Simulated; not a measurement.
A run. Input:

Input:
```yaml
crystal:
  lattice:
    - [5.3774493682, 0.0, 0.0]
    - [-2.6887246841, 4.6570077604, 0.0]
    - [0.0, 0.0, 3.1294992668]
  atoms:
    - { symbol: Hg, position: [0.3333333333, 0.6666666667, 0.5] }
    - { symbol: Hg, position: [0.6666666667, 0.3333333333, 0.5] }
    - { symbol: Hg, position: [0.0, 0.0, 0.0] }
kpoints:
  mp_grid: { grid: [9, 9, 13] }
hamiltonian:
  xc: r2scan
  dispersion: d4
  pseudopotentials: { kind: paw }
scf:
  occupations: { method: gaussian, width: 0.1 }
relax:
  f_tol: 0.01
  max_steps: 60
  cell: { stress_tol: 0.008 }
output: { eigenvalues: true }
```

Output (shortened):

```
Pseudopotential: Hg, paw, valence charge 20
Functional definition: r2SCAN
Crystal: 3 atoms, lattice volume = 78.371 Å³
Basis set: ecut = 500 eV, 2003 PW (Γ), exchange–correlation on 160×160×96 points (64 copies of the dense FFT grid, shifted against one another)
Bands: 36, of which v1, the nominal top of the filled ones, is band 30 counted from 1 (29 counted from 0)
Symmetry: 24 space group operations
Space group: P6/mmm (ITA 191), of the structure as read, at distance tolerance 4.3e-5 Å
k-points: 84 of 1053
SCF iter   1: F=—  HF=-41483.911175 eV  |F-HF|=—  |Δ(HF+E_count)|=         —  Δρ=8.54e-3  dr2=7.23e-2  dr2_τ=3.67e-3  ethr=1.77e-3  ⟨swp⟩=6.2  Hψ=11191  notcnv=0  defer=3
preconditioner: auto → Kerker (q_TF=auto, 2.609 Å⁻¹)
SCF iter   2: F=—  HF=-41483.897599 eV  |F-HF|=—  |Δ(HF+E_count)|=   1.36e-2  Δρ=4.50e-3  dr2=2.12e-2  dr2_τ=1.03e-3  ethr=1.20e-4  ⟨swp⟩=1.2  Hψ=3904  notcnv=0  defer=15
SCF iter   3: F=—  HF=-41483.893597 eV  |F-HF|=—  |Δ(HF+E_count)|=   4.00e-3  Δρ=1.16e-3  dr2=1.06e-3  dr2_τ=6.22e-5  ethr=3.53e-5  ⟨swp⟩=2.1  Hψ=4377  notcnv=0  defer=15
SCF iter   4: F=—  HF=-41483.893898 eV  |F-HF|=—  |Δ(HF+E_count)|=   3.01e-4  Δρ=2.49e-4  dr2=5.68e-5  dr2_τ=3.49e-6  ethr=1.77e-6  ⟨swp⟩=2.8  Hψ=5152  notcnv=0  defer=15
SCF iter   5: F=—  HF=-41483.893953 eV  |F-HF|=—  |Δ(HF+E_count)|=   5.45e-5  Δρ=7.01e-5  dr2=5.53e-6  dr2_τ=2.85e-7  ethr=9.46e-8  ⟨swp⟩=2.5  Hψ=4931  notcnv=0  defer=15
SCF iter   6: F=—  HF=-41483.893954 eV  |F-HF|=—  |Δ(HF+E_count)|=   7.79e-7  Δρ=2.09e-5  dr2=6.24e-7  dr2_τ=5.11e-8  ethr=9.22e-9  ⟨swp⟩=2.0  Hψ=4368  notcnv=0  defer=15
SCF iter   7: F=-41483.893954 eV  HF=-41483.893954 eV  |F-HF|=2.47e-8  |Δ(HF+E_count)|=   6.93e-8  Δρ=6.68e-6  dr2=7.17e-8  dr2_τ=6.88e-9  ethr=1.67e-10  ⟨swp⟩=9.5  Hψ=13441  notcnv=0
SCF 1 converged in 7 iterations: F = -41483.893954 eV  dr2 = 7.17e-8
relax step   1: F+E_penalty+E_count = -41483.89395357 eV  Δ(F+E_penalty+E_count) = +0.000e0 eV  max|allowed force component| = 9.869e-17 eV/Å  Δτ_max = 0.0000 Å  P = +0.099 GPa  Ω = 78.371 Å³  (7 SCF iters, dr2 threshold 1.00e-7 eV, accepted)
Crystal: 3 atoms, lattice volume = 78.566 Å³
iter 1 solved again at ethr=5.54e-8 eV; its pass at ethr=3.10e-3 eV (dr2=3.32e-5 eV) is discarded
SCF iter   1: F=—  HF=-41483.892887 eV  |F-HF|=—  |Δ(HF+E_count)|=         —  Δρ=1.97e-4  dr2=3.49e-5  dr2_τ=1.09e-3  ethr=5.54e-8  ⟨swp⟩=3.4  Hψ=14842  notcnv=0
preconditioner: auto → Kerker (q_TF=auto, 2.608 Å⁻¹)
SCF iter   2: F=—  HF=-41483.894154 eV  |F-HF|=—  |Δ(HF+E_count)|=   1.27e-3  Δρ=6.91e-5  dr2=2.66e-6  dr2_τ=3.76e-7  ethr=5.54e-8  ⟨swp⟩=2.3  Hψ=5584  notcnv=0
SCF iter   3: F=—  HF=-41483.894156 eV  |F-HF|=—  |Δ(HF+E_count)|=   1.92e-6  Δρ=4.41e-5  dr2=1.50e-6  dr2_τ=1.19e-7  ethr=4.43e-9  ⟨swp⟩=2.0  Hψ=3808  notcnv=0
SCF iter   4: F=-41483.894156 eV  HF=-41483.894156 eV  |F-HF|=2.64e-8  |Δ(HF+E_count)|=   8.60e-7  Δρ=1.10e-5  dr2=1.17e-7  dr2_τ=3.84e-9  ethr=2.75e-10  ⟨swp⟩=3.7  Hψ=13556  notcnv=0
SCF 2 converged in 4 iterations: F = -41483.894156 eV  dr2 = 1.17e-7
relax step   2: F+E_penalty+E_count = -41483.89415637 eV  Δ(F+E_penalty+E_count) = -2.028e-4 eV  max|allowed force component| = 8.018e-17 eV/Å  Δτ_max = 0.0000 Å  P = +0.052 GPa  Ω = 78.566 Å³  energy of the carried Pulay correction = -7.177e-5 eV  (4 SCF …
Crystal: 3 atoms, lattice volume = 78.828 Å³
Basis set: ecut = 500 eV, 2027 PW (Γ), exchange–correlation on 160×160×96 points (64 copies of the dense FFT grid, shifted against one another)
iter 1 solved again at ethr=2.82e-7 eV; its pass at ethr=3.10e-3 eV (dr2=1.69e-4 eV) is discarded
SCF iter   1: F=—  HF=-41483.886697 eV  |F-HF|=—  |Δ(HF+E_count)|=         —  Δρ=4.23e-4  dr2=1.70e-4  dr2_τ=7.03e-3  ethr=2.82e-7  ⟨swp⟩=2.1  Hψ=15724  notcnv=0
preconditioner: auto → Kerker (q_TF=auto, 2.607 Å⁻¹)
SCF iter   2: F=—  HF=-41483.894317 eV  |F-HF|=—  |Δ(HF+E_count)|=   7.62e-3  Δρ=1.41e-4  dr2=1.04e-5  dr2_τ=1.54e-6  ethr=2.82e-7  ⟨swp⟩=2.4  Hψ=5597  notcnv=0
SCF iter   3: F=—  HF=-41483.894332 eV  |F-HF|=—  |Δ(HF+E_count)|=   1.53e-5  Δρ=8.84e-5  dr2=5.75e-6  dr2_τ=4.56e-7  ethr=1.74e-8  ⟨swp⟩=2.0  Hψ=3979  notcnv=0
SCF iter   4: F=—  HF=-41483.894337 eV  |F-HF|=—  |Δ(HF+E_count)|=   5.42e-6  Δρ=2.68e-5  dr2=6.73e-7  dr2_τ=1.44e-8  ethr=9.58e-9  ⟨swp⟩=2.0  Hψ=4520  notcnv=0
SCF iter   5: F=—  HF=-41483.894337 eV  |F-HF|=—  |Δ(HF+E_count)|=   5.97e-8  Δρ=1.36e-5  dr2=1.72e-7  dr2_τ=6.00e-9  ethr=1.12e-9  ⟨swp⟩=1.6  Hψ=3868  notcnv=0
SCF iter   6: F=-41483.894337 eV  HF=-41483.894337 eV  |F-HF|=1.66e-9  |Δ(HF+E_count)|=   9.48e-9  Δρ=7.26e-6  dr2=4.28e-8  dr2_τ=1.16e-9  ethr=1.30e-10  ⟨swp⟩=4.2  Hψ=9981  notcnv=0
SCF 3 converged in 6 iterations: F = -41483.894337 eV  dr2 = 4.28e-8
relax step   3: F+E_penalty+E_count = -41483.89433731 eV  Δ(F+E_penalty+E_count) = -1.809e-4 eV  max|allowed force component| = 1.079e-16 eV/Å  Δτ_max = 0.0000 Å  P = -0.002 GPa  Ω = 78.828 Å³  energy of the carried Pulay correction = -1.672e-4 eV  (6 SCF …
Crystal: 3 atoms, lattice volume = 78.813 Å³
iter 1 solved again at ethr=9.03e-9 eV; its pass at ethr=3.10e-3 eV (dr2=5.42e-6 eV) is discarded
SCF iter   1: F=—  HF=-41483.894231 eV  |F-HF|=—  |Δ(HF+E_count)|=         —  Δρ=3.88e-5  dr2=1.44e-6  dr2_τ=1.07e-4  ethr=9.03e-9  ⟨swp⟩=3.3  Hψ=14186  notcnv=0
preconditioner: auto → Kerker (q_TF=auto, 2.607 Å⁻¹)
SCF iter   2: F=—  HF=-41483.894348 eV  |F-HF|=—  |Δ(HF+E_count)|=   1.17e-4  Δρ=1.50e-5  dr2=7.05e-8  dr2_τ=1.09e-8  ethr=2.40e-9  ⟨swp⟩=2.7  Hψ=5699  notcnv=0
SCF iter   3: F=—  HF=-41483.894348 eV  |F-HF|=—  |Δ(HF+E_count)|=   1.15e-7  Δρ=8.97e-6  dr2=3.38e-8  dr2_τ=5.00e-9  ethr=1.18e-10  ⟨swp⟩=2.0  Hψ=4156  notcnv=0
SCF iter   4: F=—  HF=-41483.894348 eV  |F-HF|=—  |Δ(HF+E_count)|=   5.94e-8  Δρ=2.09e-6  dr2=3.53e-9  dr2_τ=1.28e-10  ethr=5.63e-11  ⟨swp⟩=2.0  Hψ=4542  notcnv=0
SCF iter   5: F=—  HF=-41483.894348 eV  |F-HF|=—  |Δ(HF+E_count)|=   1.05e-9  Δρ=1.16e-6  dr2=1.28e-9  dr2_τ=3.85e-11  ethr=1.90e-12  ⟨swp⟩=4.3  Hψ=9941  notcnv=0
SCF iter   6: F=-41483.894348 eV  HF=-41483.894348 eV  |F-HF|=2.18e-11  |Δ(HF+E_count)|=  7.28e-11  Δρ=7.52e-7  dr2=4.96e-10  dr2_τ=1.03e-11  ethr=1.90e-12  ⟨swp⟩=4.0  Hψ=8744  notcnv=0
SCF 4 converged in 6 iterations: F = -41483.894348 eV  dr2 = 4.96e-10
relax step   4: F+E_penalty+E_count = -41483.89434823 eV  Δ(F+E_penalty+E_count) = -1.092e-5 eV  max|allowed force component| = 1.434e-16 eV/Å  Δτ_max = 0.0000 Å  P = +0.000 GPa  Ω = 78.813 Å³  energy of the carried Pulay correction = -1.618e-4 eV  (6 SCF …
Crystal: 3 atoms, lattice volume = 78.813 Å³
iter 1 solved again at ethr=6.40e-9 eV; its pass at ethr=3.10e-3 eV (dr2=3.84e-6 eV) is discarded
SCF iter   1: F=—  HF=-41483.894173 eV  |F-HF|=—  |Δ(HF+E_count)|=         —  Δρ=2.31e-4  dr2=7.78e-7  dr2_τ=5.82e-7  ethr=6.40e-9  ⟨swp⟩=4.1  Hψ=20436  notcnv=0
preconditioner: auto → Kerker (q_TF=auto, 2.607 Å⁻¹)
SCF iter   2: F=—  HF=-41483.894427 eV  |F-HF|=—  |Δ(HF+E_count)|=   2.54e-4  Δρ=1.17e-4  dr2=1.97e-7  dr2_τ=4.88e-6  ethr=1.30e-9  ⟨swp⟩=2.0  Hψ=4546  notcnv=0
SCF iter   3: F=—  HF=-41483.894515 eV  |F-HF|=—  |Δ(HF+E_count)|=   8.76e-5  Δρ=2.19e-6  dr2=1.08e-9  dr2_τ=9.34e-10  ethr=3.28e-10  ⟨swp⟩=2.0  Hψ=4546  notcnv=0
SCF iter   4: F=—  HF=-41483.894515 eV  |F-HF|=—  |Δ(HF+E_count)|=   1.82e-8  Δρ=6.32e-7  dr2=2.52e-10  dr2_τ=1.67e-11  ethr=1.80e-12  ⟨swp⟩=2.0  Hψ=5514  notcnv=0
SCF iter   5: F=—  HF=-41483.894515 eV  |F-HF|=—  |Δ(HF+E_count)|=  2.76e-10  Δρ=1.77e-7  dr2=2.88e-11  dr2_τ=1.94e-12  ethr=4.19e-13 (applied; sched 1.00e-12)  ⟨swp⟩=2.0  Hψ=4539  notcnv=0
SCF iter   6: F=—  HF=-41483.894515 eV  |F-HF|=—  |Δ(HF+E_count)|=  3.64e-11  Δρ=3.39e-8  dr2=1.34e-12  dr2_τ=1.02e-13  ethr=4.81e-14 (applied; sched 1.00e-12)  ⟨swp⟩=2.0  Hψ=4545  notcnv=0
SCF iter   7: F=-41483.894515 eV  HF=-41483.894515 eV  |F-HF|=7.28e-12  |Δ(HF+E_count)|=  7.28e-12  Δρ=9.39e-9  dr2=1.00e-13  dr2_τ=6.72e-15  ethr=1.00e-12  ⟨swp⟩=4.8  Hψ=10188  notcnv=0
SCF 5 converged in 7 iterations: F = -41483.894515 eV  dr2 = 1.00e-13
relax step   5: F+E_penalty+E_count = -41483.89451508 eV  Δ(F+E_penalty+E_count) = -1.669e-4 eV  max|allowed force component| = 1.527e-16 eV/Å  Δτ_max = 0.0000 Å  P = +0.002 GPa  Ω = 78.813 Å³  stress off target by 4.78e-3 GPa  SCF on the basis re-selected at …
basis re-selected at this cell: Δ(F+E_penalty+E_count) = -1.669e-4 eV, ΔP = +0.002 GPa vs the last step
the relaxation is at rest under the 24 symmetry operations that the run kept from its start: a minimum is not shown …
SCF converged after 7 iterations
Free energy (F): -41483.894515 eV
Harris-Foulkes:  -41483.894515 eV  (|F-HF|=7.28e-12)
Internal energy: -41483.892304 eV  (E = F + TS)
E sigma→0 (E₀):  -41483.893410 eV
Entropy (-TS):   -0.002211 eV (-0.737 meV/atom)
Fermi energy:    12.834168 eV
--- Per-component energies (eV) ---
  E_band       = -1330.925022
  E_kinetic    = 1816.166555
  E_local      = -8024.589372  (includes V_loc(G=0)·N_el)
  E_nonlocal   = 222.116160
  E_hartree    = 3427.349861
  E_xc         = -625.411988
  E_vxc        = -870.923949  (∫ρ·V_xc dr)
  E_paw        = -29917.321968  (= ΣΔE_a)
  E_vpaw       = -1389.104309  (= ΣTr[D̂ρ^β])
  E_aug_tail   = 0.001118  (compensation charges beyond the density's cutoff)
  E_vtau       = 60.709056  (kinetic-family band-sum trace: ∫τ·v_τ [+ j·A + Jᵃ·Aᵃ] dr)
  E_ewald      = -8381.337598
  E_disp       = -0.418290  (pairwise vdW)
  E_core_change = -0.446783  (= ΣΔE_core)
  E_smearing   = -0.002211  (= −TS)
  E_closure    = 0.000000  (closes the sum)
  Σ components = -41483.894515   (vs F -41483.894515, Δ=0.00e0)
  [band-id]    e_kinetic+e_local+e_nonlocal+2·e_hartree+e_vxc+e_vpaw+e_augmentation_tail+e_vtau = -1330.925019   (vs E_band -1330.925022, Δ=2.44e-6)
--- Forces (eV/Å), atoms counted from 1 ---
  atom   1  Hg     0.00000000     0.00000000     0.00000000
  atom   2  Hg     0.00000000     0.00000000     0.00000000
  atom   3  Hg     0.00000000     0.00000000     0.00000000
  max |Σ_I F_I| component: 9.25e-18 eV/Å
--- Stress (GPa, compression-positive) ---
        0.000091       0.000000       0.000000
        0.000000       0.000091       0.000000
        0.000000       0.000000       0.004782
  P = ⅓ Tr σ = 0.0017 GPa (0.017 kbar)
--- Band table (eV; the first three rows and the last of 84) ---
  k-point 0: bands = ["-104.3003", "-104.2990", "-104.1540", "-52.1407", "-52.1407", "-52.1182", "-52.1176", "-52.1176", "-52.1145", "-51.9842", "-51.9842", "-51.9767", "4.2858", "4.7867", "5.2361", "5.3951", "5.5998", "5.5998", "5.7938", "5.7938", "5.8836", …
  k-point 1: bands = ["-104.3002", "-104.2990", "-104.1540", "-52.1406", "-52.1406", "-52.1197", "-52.1174", "-52.1174", "-52.1160", "-51.9841", "-51.9841", "-51.9782", "4.3869", "4.8642", "5.3249", "5.4563", "5.5986", "5.5986", "5.7544", "5.7544", "5.7866", …
  k-point 2: bands = ["-104.3001", "-104.2989", "-104.1539", "-52.1403", "-52.1403", "-52.1238", "-52.1202", "-52.1171", "-52.1171", "-51.9838", "-51.9838", "-51.9824", "4.6444", "5.1072", "5.5478", "5.5478", "5.5758", "5.6507", "5.6521", "5.6521", "5.6735", …
  k-point 83: bands = ["-104.2990", "-104.2990", "-104.1534", "-52.1421", "-52.1421", "-52.1408", "-52.1272", "-52.1272", "-52.1137", "-52.0024", "-51.9824", "-51.9824", "4.9413", "5.2302", "5.3828", "5.3828", "5.4693", "5.4693", "5.6150", "5.6150", "5.9739", …
--- Relaxed structure (4 steps of the walk, 4 accepted, 1 SCFs on fresh bases) ---
  F+E_penalty+E_count = -41483.89451508 eV   max|allowed force component| = 1.527e-16 eV/Å   (the final SCF, on the basis selected at the relaxed cell)
  cell:  # Å, volume = 78.8126 Å³
    - [5.368934527771563, 0.0, 0.0]
    - [-2.6844672638857814, 4.649633692305583, 0.0]
    - [0.0, 0.0, 3.157102209347741]
  atoms:
    - { symbol: Hg, position: [0.3333333333333333, 0.6666666666666666, 0.5] }
    - { symbol: Hg, position: [0.6666666666666666, 0.3333333333333333, 0.5] }
    - { symbol: Hg, position: [0.0, 0.0, 0.0] }
```

Cost: around 100 core-seconds (rough) on shared cores.

The workflow started from a Materials Project entry (that database holds measured and hypothetical structures alike); the Crystallography Open Database files this formula in space group No. 191, but the cells were not matched. It is not the usual solid phase (space group No. 166). The r²SCAN+D4 relaxation kept the symmetry of its start; its stability against distortions is not shown here. The substance is a gas or liquid at ambient conditions. The pairwise dispersion correction was not fitted to metals. Spin–orbit coupling is left out wherever it is not named.

Potentials: the later of the program's two PAW sets.

The program is a plane-wave DFT code.
